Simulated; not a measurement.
RaTe in the CsCl-type structure

The computed numbers are results of PBE, scalar-relativistic (no spin polarisation) in a plane-wave PAW code at 600 eV, Γ-centred 6×6×6 mesh, 0.05 eV Gaussian smearing. The datasets are the program's generated set soft_2.

```
CELL_PARAMETERS angstrom
4.34546 0.00000 0.00000
0.00000 4.34546 0.00000
0.00000 0.00000 4.34546
ATOMIC_POSITIONS crystal
Ra 0.00000 0.00000 0.00000
Te 0.50000 0.50000 0.50000
```

This is a trial structure: the heavier alkaline earths' oxides and chalcogenides take the rock-salt structure.

The cell has space group Pm-3m (read at 0.01 Å). In it the stress is 0.04, 0.04, 0.04, 0.00, 0.00, 0.00 GPa and the largest force component 0.000 eV/Å. Each change below starts from this cell, without further relaxation. Stress is in GPa, positive in compression, in the order xx, yy, zz, yz, xz, xy; energies are counted from the cell above.

**Question.** One atom was moved along a Cartesian axis, and these forces appeared. Which atom, and about how far?
```tsv
atom	Fx (eV/Å)	Fy	Fz
Ra1	0.000	0.000	-0.020
Te2	0.000	0.000	0.020
```

**Answer.** Atom 1 (Ra) is moved by 0.02 Å along z; the energy changes by 0.2 meV per cell. Moving the other atom the opposite way is the same thing.

**Question.** One atom was moved along a Cartesian axis, and these forces appeared. Which atom, and about how far?
```
atom  Fx (eV/Å)      Fy     Fz
 Ra1      0.000  -0.049  0.000
 Te2      0.000   0.049  0.000
```

**Answer.** Atom 1 (Ra) is moved by 0.05 Å along y; the energy changes by 1.2 meV per cell. Moving the other atom the opposite way is the same thing.

**Question.** What stress follows from an engineering strain of -1 % in xy, atoms carried along?

**Answer.** 0.04, 0.04, 0.04, 0.00, 0.00, 0.09 GPa; the energy changes by 0.2 meV per cell.
The change of the stress over the strain gives a clamped-atom stiffness of about 8.5 GPa for this component.

**Question.** What stress follows from an engineering strain of -1 % in xx, atoms carried along?

**Answer.** 0.79, 0.12, 0.12, 0.00, 0.00, 0.00 GPa; the energy changes by 2.1 meV per cell. The gap on the mesh goes from 1.15 eV to 1.07 eV.
The change of the stress over the strain gives a clamped-atom stiffness of about 75 GPa for this component, a secant value that lies under the elastic constant in tension and over it in compression, by several per cent for each per cent of strain.
In a harmonic crystal the energy would rise by V(½Cε² − σ₀ε), with σ₀ the stress of the unstrained cell, = 2.1 meV, which matches.

**Question.** All atoms and the cell are disturbed at random:
```xyz
2
Lattice="4.3483 -0.0021 -0.0128 -0.0021 4.4260 -0.0229 -0.0128 -0.0229 4.3708" Properties=species:S:1:pos:R:3 pbc="T T T"
Ra   -0.1082   -0.0558    0.0324
Te    2.2749    2.2563    2.1352
```
Give the energy change, the stress and the forces.

**Answer.** 34.3 meV per cell; stress 0.18, -0.89, -0.11, 0.00, -0.12, 0.31 GPa. The gap on the mesh goes from 1.15 eV to 1.14 eV.
```tsv
atom	Fx (eV/Å)	Fy	Fz
Ra1	0.203	0.108	-0.048
Te2	-0.203	-0.108	0.048
```

**Question.** All atoms and the cell are disturbed at random:
```xyz
2
Lattice="4.3381 0.0509 -0.0036 0.0509 4.3329 -0.0339 -0.0036 -0.0339 4.4063" Properties=species:S:1:pos:R:3 pbc="T T T"
Ra    0.0330    0.0856   -0.1011
Te    2.1597    2.0893    2.2855
```
Give the energy change, the stress and the forces.

**Answer.** 36.8 meV per cell; stress 0.57, 0.62, -0.42, -0.32, -0.15, -0.07 GPa. The gap on the mesh goes from 1.15 eV to 1.23 eV.
```tsv
atom	Fx (eV/Å)	Fy	Fz
Ra1	-0.046	-0.159	0.202
Te2	0.046	0.159	-0.202
```

Kohn–Sham gaps of semilocal functionals lie under measured ones, often by a third or more. Scalar-relativistic only: spin–orbit splittings of the heavy atoms' levels are missing.

Time and hardware: 7 timed runs behind this (PBE single point; inputs of 2 atoms) took 3.5 to 16 s of wall time each (median 7.2 s), on 2 threads of Arm Neoverse V2. Launch command: `dft run input.yaml --threads 2 --pin off --max-ram 3072MiB --backend cpu --events-out ev --progress --plain --runs-dir out`. The hosts were shared, so the times are rough. The program was a development build.
